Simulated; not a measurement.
A structure of AlN relaxed with PBEsol (plane waves to 420 eV, PAW, scalar-relativistic); single points at other levels follow on the same geometry (PAW; HSE06 at 420 eV on a 10×10×10 k-mesh; no spin-orbit coupling). Space group Fm-3m (No. 225).

Space group Fm-3m (No. 225); a = b = c = 4.0453 Å, α = β = γ = 90.00°

```
atom  site  symmetry       x       y       z
----  ----  --------  ------  ------  ------
Al      4b      m-3m  0.5000  0.5000  0.5000
N       4a      m-3m  0.0000  0.0000  0.0000
```
(The calculation used a cell of 2 atoms; values per cell refer to that cell.)

| level | gap (eV) | kind | conduction minimum |
|---|---|---|---|
| PBEsol | 4.55 | indirect | X |
| HSE06 | 6.02 | – | X |

HSE06 gaps come from a coarse mesh plus a few chosen points, so they may be too large. No spin polarisation in the result.

The run could not lose the symmetry of its start; a randomly shaken copy of 4 atoms returns to this structure.

The relaxed structure has the type that AlN is known to take under pressure; here it was relaxed at zero pressure, from a generated start.
